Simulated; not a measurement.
# SnO2 with fluorine replacing O: field gradients at two levels of theory

Cell: a supercell of SnO2 (rutile type, P4_2/mnm) built from a measured structure from the Crystallography Open Database (COD), with the ions relaxed around the defect (PBE).

Space group Fmm2 (No. 42); a = 6.3730, b = 13.4011, c = 13.4011 Å.

```
site  Wyckoff  site symmetry       x       y       z
 Sn1       4a            mm2  0.0000  0.0000  0.0050
 Sn2       4a            mm2  0.5000  0.0000  0.9972
 Sn3       8c            m..  0.0000  0.7479  0.7515
 Sn5       8d            .m.  0.7441  0.0000  0.7443
 Sn7       8b            ..2  0.7500  0.2500  0.0008
   F       4a            mm2  0.0000  0.0000  0.8481
 O10       4a            mm2  0.5000  0.0000  0.8443
 O11       8c            m..  0.0000  0.7491  0.5988
 O13      16e              1  0.7540  0.8489  0.7529
 O15      16e              1  0.7523  0.0962  0.9975
 O17       4a            mm2  0.0000  0.0000  0.6538
 O18       4a            mm2  0.5000  0.0000  0.6517
 O19       8c            m..  0.5000  0.7510  0.9038
```

One atom of each set is listed; the run and its k-mesh use a cell of 24 atoms with edges of 7.42, 7.42, 7.42 Å.

First run. Level of theory: DFT, PBE, plane waves and PAW, scalar-relativistic, 420 eV cutoff, Γ-centred 4×4×4 k-points, Fermi–Dirac smearing 0.01 eV, cell charge +1.

```csv
site,V_zz (10²¹ V/m²),η
Sn1,-9.55,0.72
Sn2,-7.23,0.30
Sn3,5.91,0.31
Sn5,14.08,0.06
Sn7,-5.34,0.71
F,-10.07,0.32
O10,-11.37,0.03
O11,-10.72,0.18
O13,-11.06,0.33
O15,-10.58,0.09
O17,-11.85,0.06
O18,-9.87,0.05
O19,-10.73,0.19
```

Second run. The same atoms and settings, except that the functional is r2SCAN and the cutoff is 500 eV.

(1) Given the first result, estimate the second.

Results:

(1) 

```csv
site,V_zz,η,change of V_zz
Sn1,-9.55,0.77,0.00
Sn2,-7.10,0.30,+0.13
Sn3,5.92,0.33,+0.01
Sn5,14.16,0.07,+0.08
Sn7,-5.27,0.70,+0.07
F,-9.80,0.31,+0.27
O10,-11.13,0.00,+0.24
O11,-10.40,0.16,+0.32
O13,-10.78,0.32,+0.28
O15,-10.25,0.10,+0.33
O17,-11.59,0.06,+0.26
O18,-9.55,0.02,+0.32
O19,-10.44,0.17,+0.29
```

The largest change of V_zz is on O15, from -10.58 to -10.25. In per cent, |V_zz| changes by -2 to +1 on Sn, -3 on F, -3 to -2 on O (all sites that start above 0.5). Isomer shifts (Sn against SnO₂, from the density at the nucleus and a line fitted to measured compounds for each functional; the lines scatter by about 0.1 mm/s, so smaller changes between functionals mean little): Sn1 -0.03 → -0.02 mm/s; Sn2 -0.05 → -0.04 mm/s; Sn3 -0.06 → -0.05 mm/s; Sn5 -0.01 → 0.00 mm/s; Sn7 -0.06 → -0.05 mm/s.

The defect repeats with the cell of 24 atoms, so it feels its images: sites between two images don't show the values beside a lone defect, and zeros or small values of η there can come from the images' arrangement. O and Sn carry a gradient in the pure host already, so the values there aren't the defect's effect alone. The relaxation keeps the site symmetry mm2 of the start, so the impurity can move only along its axis; a start off the site could end lower. A uniform background compensates the cell's charge.
For the first run: Without spin–orbit coupling (the program notes it for Sn) the gradients can shift by some per cent, and by up to a factor of two, as the program warns. The cell keeps the host's lattice, where the PBE pressure is 13 GPa (in a charged cell this depends on the convention for the mean potential).
For the second run: Without spin–orbit coupling (the program notes it for Sn) the gradients can shift by some per cent, and by up to a factor of two, as the program warns. With these PAW files V_zz is typically within 2 to 3 % of all-electron values, but misses above 10 % occur on Sn.

Cost: of two timed runs behind this (inputs of 24 atoms), the shorter needed 4 min of wall time and the longer 6.8 min, on one thread of Arm Neoverse V1. Launch command: `dft run input.yaml --threads 1 --pin off --max-ram 3072MiB --backend cpu --events-out ev --progress --plain --runs-dir out`. The machines were shared with other jobs. The program was a development build.
